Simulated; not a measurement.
MgTe:
```
CELL_PARAMETERS angstrom
      0.00000     2.96575     2.96575
      2.96575     0.00000     2.96575
      2.96575     2.96575     0.00000
ATOMIC_POSITIONS crystal
  Mg 0.00000 0.00000 0.00000
  Te 0.50000 0.50000 0.50000
```

This is the HSE06-relaxed structure.

### Question
All from plane-wave PAW HSE06, unless another level is named. Estimate the Bader charges.

### Answer
Mg +1.63, Te -1.63 e.

Space group Fm-3m (rock salt). The cell is a constructed one: a structure type filled with these elements; the Crystallography Open Database copy checked does not list it. COD files the formula under space group No. 186, so this cell is another polymorph or a model. Its standing as an ambient phase is unchecked. The cell was relaxed with HSE06 under the symmetry of its start; whether a distortion lowers the energy is not shown. Scalar-relativistic: spin–orbit coupling is off unless named, which matters more the heavier the elements.

Potentials: the later of the program's two PAW sets.
